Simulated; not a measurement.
ZnSnP$_{2}$ (chalcopyrite)

```
CELL_PARAMETERS angstrom
     -2.85117     2.85117     5.71777
      2.85117    -2.85117     5.71777
      2.85117     2.85117    -5.71777
ATOMIC_POSITIONS crystal
  Zn 0.75000 0.25000 0.50000
  Zn 0.00000 0.00000 0.00000
  Sn 0.25000 0.75000 0.50000
  Sn 0.50000 0.50000 0.00000
  P  0.10277 0.12500 0.47777
  P  0.64723 0.62500 0.52223
  P  0.37500 0.89723 0.02223
  P  0.87500 0.35277 0.97777
```

The slice is a (1 0 -1) plane (indices of the conventional cell) through the point (0.875, 0.353, 0.978) (fractional), spanned by u = [101] and v = [121] in vectors of this cell: u (5.70 Å) and v (12.78 Å, at 90° to u). It covers one period; positions are fractions (u, v).

Level of theory: PBE (plane waves to 420 eV, PAW, scalar-relativistic). k mesh 8×8×8. These are valence fields of a PAW run, semicore shells included where kept as valence: close to a nucleus they are smooth pseudo fields. Relaxed ZnSnP2 has the space group of a phase filed in the COD or a table of measured cells, and wasn't matched to it further. ZnSnP2 was relaxed with its symmetry unable to fall.

### Question
Predict the map of the valence electron density on the slice.

### Answer
```
|**##**==::..    ..--++**|
|****++++==::......::==++|
|==++**##**==--::....::--|
|--++##@@##++==::..    ..|
|::==**%%**++==--::..  ..|
|--====++++====--::::::--|
|======--------------====|
|++==--::..::::--++++++++|
|++==--..  ..::==**####**|
|==--::....::--++##%%##++|
|--::..::::--==++****++==|
|......--==++****++++--::|
|    ::--++##**##**==::..|
|    ::==****  ****==::  |
|    ..--++****##**==::..|
|......::==++****++++==::|
|--::....::--==++**##**==|
|==::..    ..--++##@@##++|
|==--::..  ..::==**%%**++|
|==--::::::----====++++==|
|--------==========------|
|::--++++++++++==--::..::|
|::==**####**++==--..  ..|
|--++##%%##++==--::....::|
|==++****++==--::..::::--|
|****++++--::......--==++|
|**##**==::..    ::--++##|
|  ****==::      ::==****|
```
Scale: ten equal steps from -1.81 (start of ' ') to 0.53 (end of '@'), in the order ' .:-=+*#%@'. Values: log₁₀ of the valence density in e/Å³. The map has 12 points along u (two characters each, u = 0 at the left) and 28 along v (v = 0 in the bottom row). The scale is logarithmic, as a density can span decades between atoms and voids.
